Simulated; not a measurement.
A run. Input:

Input:
```yaml
crystal:
  lattice:
    - [0.0, 2.7554040753, 2.7554040753]
    - [2.7554040753, 0.0, 2.7554040753]
    - [2.7554040753, 2.7554040753, 0.0]
  atoms:
    - { symbol: Li, position: [0.0, 0.0, 0.0] }
    - { symbol: Br, position: [0.5, 0.5, 0.5] }
kpoints:
  mp_grid: { grid: [9, 9, 9] }
  band_path:
    path:
      - [[0.0, 0.0, 0.0], [0.5, 0.0, 0.5], [0.625, 0.25, 0.625]]  # Γ-X-U
      - [[0.375, 0.375, 0.75], [0.0, 0.0, 0.0], [0.5, 0.5, 0.5], [0.5, 0.25, 0.75], [0.5, 0.0, 0.5]]  # K-Γ-L-W-X
      - [VBM, CBM]
    npoints: 18
basis: { xc_grid: 2 }
hamiltonian:
  xc: pbe
  pseudopotentials: { kind: paw }
scf:
  n_extra_bands: 8
  convergence: { dr2_threshold: 0.0000000001 }
  occupations: { method: fixed }
checkpoint: { write: static.run }
output:
  forces: true
  stress: true
  eigenvalues: true
  cutoff_correction: 700 eV
  dos:
    e_range: [-15.0, 12.0]
    de: 0.05
    nscf_kmesh: { grid: [13, 13, 13] }
    projected: { site_lists: { cell: [Br, Li] } }
```

Output (shortened):

```
Pseudopotential: Li, paw, valence charge 3
Pseudopotential: Br, paw, valence charge 7
Functional definition: PBE
Crystal: 2 atoms, lattice volume = 41.839 Å³
Basis set: ecut = 420 eV, 869 PW (Γ), exchange–correlation on 54×54×54 points (8 copies of the dense FFT grid, shifted against one another)
Bands: 13, of which v1, the nominal top of the filled ones, is band 5 counted from 1 (4 counted from 0)
Symmetry: 48 space group operations
Space group: Fm-3m (ITA 225), of the structure as read, at distance tolerance 3.5e-5 Å
k-points: 35 of 729
SCF iter   1: F=—  HF=-2990.959460 eV  |F-HF|=—  |Δ(HF+E_count)|=         —  Δρ=3.34e-4  dr2=7.33e-5  ethr=1.77e-3  ⟨swp⟩=5.9  Hψ=2430  notcnv=0  defer=200
preconditioner: auto → none
SCF iter   2: F=—  HF=-2990.959455 eV  |F-HF|=—  |Δ(HF+E_count)|=   5.42e-6  Δρ=1.82e-4  dr2=2.31e-5  ethr=7.33e-7  ⟨swp⟩=3.1  Hψ=1038  notcnv=0  defer=205
SCF iter   3: F=—  HF=-2990.959454 eV  |F-HF|=—  |Δ(HF+E_count)|=   8.41e-7  Δρ=1.62e-4  dr2=1.82e-5  ethr=2.31e-7  ⟨swp⟩=2.0  Hψ=567  notcnv=0  defer=205
SCF iter   4: F=—  HF=-2990.959448 eV  |F-HF|=—  |Δ(HF+E_count)|=   6.11e-6  Δρ=5.50e-5  dr2=2.17e-6  ethr=1.82e-7  ⟨swp⟩=1.9  Hψ=472  notcnv=0  defer=184
SCF iter   5: F=—  HF=-2990.959448 eV  |F-HF|=—  |Δ(HF+E_count)|=   6.60e-8  Δρ=1.20e-5  dr2=1.02e-7  ethr=2.17e-8  ⟨swp⟩=2.1  Hψ=487  notcnv=0  defer=120
SCF iter   6: F=—  HF=-2990.959447 eV  |F-HF|=—  |Δ(HF+E_count)|=   6.97e-7  Δρ=1.34e-6  dr2=1.21e-9  ethr=1.02e-9  ⟨swp⟩=2.4  Hψ=468  notcnv=0  defer=106
SCF iter   7: F=-2990.959447 eV  HF=-2990.959447 eV  |F-HF|=9.09e-13  |Δ(HF+E_count)|=  4.71e-10  Δρ=9.12e-8  dr2=3.35e-12  ethr=1.00e-12  ⟨swp⟩=10.1  Hψ=2890  notcnv=0
SCF 1 converged in 7 iterations: F = -2990.959447 eV  dr2 = 3.35e-12
NSCF: frozen V_eff on 16 k-points
NSCF: frozen V_eff on 16 k-points
NSCF: frozen V_eff on 11 k-points
NSCF: frozen V_eff on 2 k-points
NSCF: frozen V_eff on 8 k-points
NSCF: frozen V_eff on 8 k-points
NSCF: frozen V_eff on 8 k-points
NSCF: frozen V_eff on 8 k-points
NSCF: frozen V_eff on 129 k-points
NSCF: frozen V_eff on 84 k-points
SCF converged after 7 iterations
Free energy (F): -2990.959447 eV
Harris-Foulkes:  -2990.959447 eV  (|F-HF|=9.09e-13)
Internal energy: -2990.959447 eV  (E = F + TS)
E sigma→0 (E₀):  -2990.959447 eV
Estimated correction to a cutoff of 700 eV: -0.000877 eV
Fermi energy:    1.995312 eV
--- Per-component energies (eV) ---
  E_band       = -102.539307
  E_kinetic    = 155.557277
  E_local      = -313.132621  (includes V_loc(G=0)·N_el)
  E_nonlocal   = 37.098129
  E_hartree    = 80.276128
  E_xc         = -275.912450
  E_vxc        = -118.272785  (∫ρ·V_xc dr)
  E_paw        = -2267.624648  (= ΣΔE_a)
  E_vpaw       = -24.341566  (= ΣTr[D̂ρ^β])
  E_aug_tail   = 0.000023  (compensation charges beyond the density's cutoff)
  E_ewald      = -407.221285
  E_smearing   =  0.000000  (= −TS)
  E_closure    =  0.000000  (closes the sum)
  Σ components = -2990.959447   (vs F -2990.959447, Δ=0.00e0)
  [band-id]    e_kinetic+e_local+e_nonlocal+2·e_hartree+e_vxc+e_vpaw+e_augmentation_tail = -102.539288   (vs E_band -102.539307, Δ=1.91e-5)
--- Forces (eV/Å), atoms counted from 1 ---
  atom   1  Li     0.00000000     0.00000000     0.00000000
  atom   2  Br     0.00000000     0.00000000     0.00000000
  max |Σ_I F_I| component: 0.0 eV/Å
--- Stress (GPa, compression-positive) ---
        0.001952       0.000000       0.000000
        0.000000       0.001952       0.000000
        0.000000       0.000000       0.001952
  P = ⅓ Tr σ = 0.0020 GPa (0.020 kbar)
--- Band table (eV; the first three rows and the last of 35) ---
  k-point 0: bands = ["-42.4000", "-11.4198", "1.9948", "1.9948", "1.9948", "6.9102", "12.5040", "12.5040", "12.5040", "14.2064", "14.2064", "14.2064", "15.2043"]
  k-point 1: bands = ["-42.3999", "-11.3700", "1.5223", "1.9613", "1.9613", "7.3464", "11.8484", "12.4032", "12.4032", "13.4092", "13.4092", "14.5338", "16.7825"]
  k-point 2: bands = ["-42.3996", "-11.2390", "0.5726", "1.8805", "1.8805", "7.9115", "11.4308", "11.4308", "11.5754", "14.0443", "14.0443", "14.8644", "19.1196"]
  k-point 34: bands = ["-42.3988", "-10.7860", "-0.2750", "0.0601", "0.9459", "9.8147", "10.4594", "11.0607", "12.0915", "15.4992", "16.1134", "19.4918", "19.7135"]
```

Cost: around 4 core-seconds (rough) on shared cores.

Symmetry was held in the PBE relaxation; phonons on a q-mesh show no instability. Scalar-relativistic: spin–orbit coupling is off unless named, which matters more the heavier the elements.

Potentials: the later of the program's two PAW sets.

The program is a plane-wave DFT code.
